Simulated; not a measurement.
ReB2 in space group P6/mmm (No. 191; Re on 1a, B on 2d) at seven volumes, DFT-PBEsol with PAW potentials, shape and atoms relaxed at each. One row is withheld.

```
V (Å³/atom)  P (GPa)
-----------  -------
7.795          38.92
8.052          23.87
8.309          11.00
8.566          -0.02
8.823          -9.46
9.080              ?
9.337         -24.46
```

Q: Fit the shown pressures and predict the withheld one.

A: P = (3/2)B₀(x^(7/2) − x^(5/2))[1 + (3/4)(B′ − 4)(x − 1)] with x = (V₀/V)^(2/3). Least squares on the six rows gives V₀ = 8.566 Å³/atom, B₀ = 339 GPa, B′ = 4.16. At V = 9.080, x = 0.9619 and P = -17.50 GPa. The run itself gave -17.55 GPa.

A made-up cell: these elements were put on the sites of a structure type; neither database checked (COD, Materials Project) lists it. COD files the formula under space group No. 194, so this cell is another polymorph or a model. Its standing as an ambient phase is unchecked. Symmetry was held in the PBEsol relaxation. At this level the phase is dynamically unstable (imaginary phonons). The run is not spin-polarised. Spin–orbit coupling is left out wherever it is not named.

Potentials: the earlier of the program's two PAW sets. The files were generated under PBE; for other functionals the program regenerates the frozen cores, and for LDA and PBEsol the local potential too.
